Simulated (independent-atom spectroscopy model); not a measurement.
Model calculation of the refractive index n = 1 − δ + i β from Henke atomic scattering factors, independent atoms; the tables cover 30 eV to 30 keV.

The intended calculation: Ca₅Au₂, density 4.48 g/cm³, photon energy 1486.7 eV.

Question: This was typed. What does the program do?

```yaml
formula: Ca5Au2
density: 4.48   # g/cm3
photon_energy: 12   # eV
```

Answer: It refuses the input: photon energy outside the tables. The typed 12 eV is below 30 eV. The sound input gives δ = 2.957e-04 and β = 6.196e-05.
